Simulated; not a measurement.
The relaxed structure here is a generated cell of GeMo: the first start was made by placing the elements on the sites of a structure type, and the end was not matched to a known phase here, so it may be hypothetical.

The end point of a relaxation of GeMo. These are r2SCAN (plane waves to 500 eV, PAW, scalar-relativistic) values and carry that method's errors.

```cif
data_Ge4Mo4
_chemical_formula_sum 'Ge4 Mo4'
_space_group_name_H-M_alt 'P 1'
_space_group_IT_number 1
_cell_length_a 4.97087
_cell_length_b 4.97087
_cell_length_c 4.97087
_cell_angle_alpha 90.000
_cell_angle_beta 90.000
_cell_angle_gamma 90.000
loop_
_space_group_symop_operation_xyz
  'x, y, z'
loop_
_atom_site_label
_atom_site_type_symbol
_atom_site_fract_x
_atom_site_fract_y
_atom_site_fract_z
_atom_site_occupancy
Ge1 Ge 0.84721 0.84721 0.84721 1
Ge2 Ge 0.34721 0.65279 0.15279 1
Ge3 Ge 0.15279 0.34721 0.65279 1
Ge4 Ge 0.65279 0.15279 0.34721 1
Mo1 Mo 0.13627 0.13627 0.13627 1
Mo2 Mo 0.63627 0.36373 0.86373 1
Mo3 Mo 0.86373 0.63627 0.36373 1
Mo4 Mo 0.36373 0.86373 0.63627 1
```

Question: Find the space group and the Wyckoff positions (tolerance 0.01 Å).

Answer: Space group P2₁3 (No. 198); a = b = c = 4.971 Å, α = β = γ = 90.00°

| atom | site | symmetry | x | y | z |
|---|---|---|---|---|---|
| Ge | 4a | .3. | 0.8472 | 0.8472 | 0.8472 |
| Mo | 4a | .3. | 0.1363 | 0.1363 | 0.1363 |

This is the AFLOW prototype AB_cP8_198_a_a (B20, as in FeSi).

Question: Give the shortest distances between elements (the closest pairs, up to four, under 3.6 Å).

Answer: Ge–Mo 2.49 Å; Mo–Mo 3.05 Å; Ge–Ge 3.07 Å.

| Property | Value |
|---|---|
| Volume per atom | 15.35 Å³ |
| Band gap | no gap (metallic) |
| Density of states at the Fermi level | about 0.72 states/eV/atom (0.05 eV Fermi–Dirac broadening, 10×10×10 k-mesh) |

The calculation was run without spin polarisation, so magnetism was not tested.

The run could not lose the symmetry of its start: the end is stationary, and may be a saddle point rather than a minimum.
